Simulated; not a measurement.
## AcSb3 (AuCu3-type structure)

Method: PBE, scalar-relativistic; no spin polarisation; PAW, 600 eV, Γ-centred 8×8×8 mesh, 0.05 eV Gaussian smearing; PAW files: the program's generated set soft_2.

```yaml
crystal:
  lattice:
    - [4.93779, 0.00000, 0.00000]
    - [0.00000, 4.93779, 0.00000]
    - [0.00000, 0.00000, 4.93779]
  atoms:
    - { symbol: Ac, position: [0.00000, 0.00000, 0.00000] }
    - { symbol: Sb, position: [0.00000, 0.50000, 0.50000] }
    - { symbol: Sb, position: [0.50000, 0.50000, 0.00000] }
    - { symbol: Sb, position: [0.50000, 0.00000, 0.50000] }
```

The start was a prototype's sites filled with these elements, not a measured cell.

The cell has space group Pm-3m (read at 0.01 Å). In it the stress is 0.00, 0.00, 0.00, 0.00, 0.00, 0.00 GPa and the largest force component 0.000 eV/Å. Each change below starts from this cell, without further relaxation. Stress is in GPa, positive in compression, in the order xx, yy, zz, yz, xz, xy; energies are counted from the cell above and are free energies with the smearing's entropy, which match forces and stress in a metal.

Task: What happens when atom 4 (Sb) is moved by 0.05 Å along x?

Result: The energy changes by 4.4 meV per cell, and the force on it along the shift is -0.178 eV/Å (−F/u = 3.56 eV/Å²). Stress: 0.01, 0.01, 0.03, 0.00, 0.00, 0.00.
```
atom  Fx (eV/Å)     Fy     Fz
 Ac1      0.113  0.000  0.000
 Sb2      0.041  0.000  0.000
 Sb3      0.024  0.000  0.000
 Sb4     -0.178  0.000  0.000
```
In a harmonic crystal the energy would rise by −½F·u = ½ × 3.56 × 0.05² eV = 4.4 meV, which matches.

Task: What happens when atom 2 (Sb) is moved by 0.20 Å along y?

Result: The energy changes by 71.1 meV per cell, and the force on it along the shift is -0.713 eV/Å (−F/u = 3.56 eV/Å²). Stress: 0.22, 0.32, 0.55, 0.00, 0.00, 0.00.
```tsv
atom	Fx (eV/Å)	Fy	Fz
Ac1	0.000	0.457	0.000
Sb2	0.000	-0.713	0.000
Sb3	0.000	0.096	0.000
Sb4	0.000	0.160	0.000
```
In a harmonic crystal the energy would rise by −½F·u = ½ × 3.56 × 0.20² eV = 71.3 meV, which matches.

Task: What stress follows from an engineering strain of 2 % in xx, atoms carried along?

Result: -1.08, -0.98, -0.98, 0.00, 0.00, 0.00 GPa; the energy changes by 8.1 meV per cell.
The change of the stress over the strain gives a clamped-atom stiffness of about 54 GPa for this component, a secant value that lies under the elastic constant in tension and over it in compression, by several per cent for each per cent of strain.
In a harmonic crystal the energy would rise by V(½Cε² − σ₀ε), with σ₀ the stress of the unstrained cell, = 8.1 meV, which matches.

Task: What stress follows from an engineering strain of 3 % in yz, atoms carried along?

Result: 0.09, 0.07, 0.07, -0.64, 0.00, 0.00 GPa; the energy changes by 6.4 meV per cell.
The change of the stress over the strain gives a clamped-atom stiffness of about 21 GPa for this component.
In a harmonic crystal the energy would rise by V(½Cε² − σ₀ε), with σ₀ the stress of the unstrained cell, = 7.2 meV, close to the run's value; the rest is anharmonic or numerical.

Task: All atoms and the cell are disturbed at random:
```xyz
4
Lattice="5.0332 0.0307 0.0295 0.0307 4.9224 0.0776 0.0295 0.0776 4.9683" Properties=species:S:1:pos:R:3 pbc="T T T"
Ac    0.0272    0.0098   -0.0140
Sb    0.0227    2.5026    2.5663
Sb    2.5353    2.4751    0.0172
Sb    2.5083    0.0432    2.5059
```
Give the energy change, the stress and the forces.

Result: 30.4 meV per cell; stress -1.20, -0.83, -0.91, -0.72, -0.27, -0.26 GPa.
```
atom  Fx (eV/Å)      Fy      Fz
 Ac1     -0.148  -0.069   0.189
 Sb2     -0.002   0.042  -0.206
 Sb3      0.022   0.009   0.082
 Sb4      0.127   0.018  -0.065
```

Task: All atoms and the cell are disturbed at random:
```
CELL_PARAMETERS angstrom
4.98340 -0.00207 -0.00319
-0.00207 5.05050 0.01078
-0.00319 0.01078 4.87333
ATOMIC_POSITIONS crystal
Ac 0.00014 0.00235 0.99919
Sb 0.00484 0.49249 0.50496
Sb 0.48682 0.50491 0.00360
Sb 0.50819 0.00025 0.49225
```
Give the energy change, the stress and the forces.

Result: 29.3 meV per cell; stress -0.88, -1.03, -0.61, -0.10, 0.01, 0.02 GPa.
```tsv
atom	Fx (eV/Å)	Fy	Fz
Ac1	-0.020	-0.089	-0.014
Sb2	-0.065	0.170	-0.099
Sb3	0.245	-0.073	-0.030
Sb4	-0.160	-0.008	0.142
```

Spin–orbit coupling, which matters for such heavy elements, is left out.

Time and hardware: 7 timed runs behind this (PBE single point; inputs of 4 atoms) took 27 s to 2.3 min of wall time each (median 70 s), on 2 threads (processor not recorded). The program was a development build.
